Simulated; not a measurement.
A starting guess for ZrGe$_{2}$:

```xyz
3
Lattice="0.0000 3.3179 3.3179 3.3179 0.0000 3.3179 3.3179 3.3179 0.0000" Properties=species:S:1:pos:R:3 pbc="T T T"
Zr     0.0000     0.0000     0.0000
Ge     1.6590     1.6590     1.6590
Ge     4.9769     4.9769     4.9769
```

What pressure does DFT-PBE with PAW potentials find here?

-4.7 GPa.

Cell and atoms are relaxed under the start's symmetry. What changes?

The volume shrinks by 6.9 % and the energy changes by -26 meV/atom; space group Fm-3m. Structure at the end of this first relaxation, on a coarse k-mesh:
```xyz
3
Lattice="0.0000 3.2403 3.2403 3.2403 0.0000 3.2403 3.2403 3.2403 0.0000" Properties=species:S:1:pos:R:3 pbc="T T T"
Zr     0.0000     0.0000     0.0000
Ge     1.6202     1.6202     1.6202
Ge     4.8605     4.8605     4.8605
```

The cell is a constructed one: a structure type filled with these elements; neither database checked (COD, Materials Project) lists it. COD files the formula under space group No. 63, so this cell is another polymorph or a model. Its standing as an ambient phase is unchecked. Symmetry was held in the PBE relaxation; its stability against distortions is not shown here. The run is not spin-polarised.

Potentials: the later of the program's two PAW sets.
